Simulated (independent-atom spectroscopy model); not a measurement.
## Ion backscattering of Ca₂AlP₂O₉

Material: Ca₂AlP₂O₉, density 3.132 g/cm³ (from a DFT-relaxed cell). Calculated for a thin film: kinematic factor at the mean atomic weight, Rutherford cross section in the laboratory frame with L'Ecuyer screening, area = atoms × cross section. Energy loss, isotope splitting and nuclear resonances are left out, resolution is ideal, and atoms about as light as the ion give no peak.

Input settings:

```yaml
task: "rbs"
elements: ["Ca", "Al", "P", "O"]
counts: [2, 1, 2, 9]
density: 3.132   # g/cm^3
ion: "He"
ion_energy: 2.3   # MeV
scattering_angle: 160   # deg
```

Conditions: 2.3 MeV ⁴He ions, scattering angle 160°.

```
energy (keV)  assignment  relative intensity  kinematic factor  cross section (b/sr)
         853           O                65.1            0.3708                0.0590
        1288          Al                20.7            0.5600                 0.169
        1389           P                55.6            0.6040                 0.227
        1559          Ca               100.0            0.6779                 0.408
```

Question: How do the shares of the listed intensity compare with the atomic fractions?

Answer: Ca: 41.4 % of the intensity, 14.3 % of the atoms; O: 27.0 % of the intensity, 64.3 % of the atoms; P: 23.0 % of the intensity, 14.3 % of the atoms; Al: 8.6 % of the intensity, 7.1 % of the atoms. The Rutherford cross section grows roughly as Z².
